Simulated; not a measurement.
CaI2:
```cif
data_CaI2
_chemical_formula_sum 'Ca1 I2'
_space_group_name_H-M_alt 'P-3m1'
_space_group_IT_number 164
_space_group_name_Hall '-P 3 2"'
_cell_length_a 4.43298
_cell_length_b 4.43298
_cell_length_c 6.92264
_cell_angle_alpha 90.000
_cell_angle_beta 90.000
_cell_angle_gamma 120.000
loop_
_atom_site_label
_atom_site_type_symbol
_atom_site_symmetry_multiplicity
_atom_site_Wyckoff_symbol
_atom_site_fract_x
_atom_site_fract_y
_atom_site_fract_z
_atom_site_occupancy
Ca1 Ca 1 a 0.00000 0.00000 0.00000 1
I1 I 2 d 0.33333 0.66667 0.25745 1
```

Relaxed at zero pressure with PBE+D3(BJ) in a plane-wave PAW code.

**Question.** The volume is lowered by 3 % and shape and atoms relax at that volume. What pressure results, and how do the axes share the change?

**Answer.** 0.5 GPa; a -0.9 %, b -0.9 %, c -1.3 %; the energy rises by 2 meV/atom.

**Question.** Give the new structure.

**Answer.** 
Space group P-3m1 (No. 164); a = b = 4.395 Å, c = 6.833 Å, α = β = 90.00°, γ = 120.00°

```tsv
atom	site	symmetry	x	y	z
Ca	1a	-3m.	0.0000	0.0000	0.0000
I	2d	3m.	0.3333	0.6667	0.2617
```

The phase is kept; no other phase was compared at this pressure.

The first step of the workflow began from a Materials Project structure, measured or hypothetical; the Crystallography Open Database files this formula in space group No. 164, but the cells were not matched. Its standing as an ambient phase is unchecked. The cell was relaxed with PBE+D3(BJ) under the symmetry of its start; phonons on a q-mesh show no instability. Scalar-relativistic: spin–orbit coupling is off unless named, which matters more the heavier the elements.

Potentials: the later of the program's two PAW sets.
